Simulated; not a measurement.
**Computed properties of Ga2O3**

Ga$_{2}$O$_{3}$:
```xyz
5
Lattice="1.4811 0.8551 6.8746 -1.4811 0.8551 6.8746 0.0000 -1.7102 6.8746" Properties=species:S:1:pos:R:3 pbc="T T T"
Ga     0.0000     0.0000     8.2554
Ga     0.0000     0.0000    12.3684
O      0.0000     0.0000     0.0000
O      0.0000     0.0000     4.7719
O      0.0000     0.0000    15.8519
```

Space group R-3m (No. 166); conventional cell a = 2.9622 Å, b = 2.9622 Å, c = 20.6238 Å, α = 90.00°, β = 90.00°, γ = 120.00°.

Method: DFT-LDA with PAW potentials. The cell and atoms are relaxed at this level. Other levels are named where they apply.

### Cell and energy

- Volume per atom: 10.45 Å³
- Density: 5.96 g/cm³
- Formation energy from the elements (no fitted shifts): -1.83 eV/atom

### Electronic structure

- Band gap = 2.65 eV (direct)
- Valence-band maximum = at Γ
- Conduction-band minimum = at Γ
- Electron effective mass = 0.27, 0.27, 0.34 mₑ (principal values)
- Hole effective mass = 0.31 along z (mₑ)

### Dielectric response

Electronic dielectric constant ε∞ (DFPT): 4.34 (xx = yy), 3.34 (zz)
Born charges (a third of the trace): Ga +2.96, O -2.30 to -1.82 e

### Phonons

Highest zone-centre frequency (without LO–TO term): 563 cm^-1
Zone-centre stability: unstable, softest mode 80i cm⁻¹

A made-up cell: these elements were put on the sites of a structure type; neither database checked (COD, Materials Project) lists it. It is not the phase usual at ambient conditions (space group No. 12, 167). The LDA relaxation kept the symmetry of its start. A crystal of weakly bound layers computed without a dispersion correction: the cell and the soft elastic constants depend strongly on that. The references are the lowest solids computed at this level, not always the standard phases (solids in place of the gases). Spin–orbit coupling is left out wherever it is not named.

Potentials: the earlier of the program's two PAW sets. The files were generated under PBE; for other functionals the program regenerates the frozen cores, and for LDA and PBEsol the local potential too.
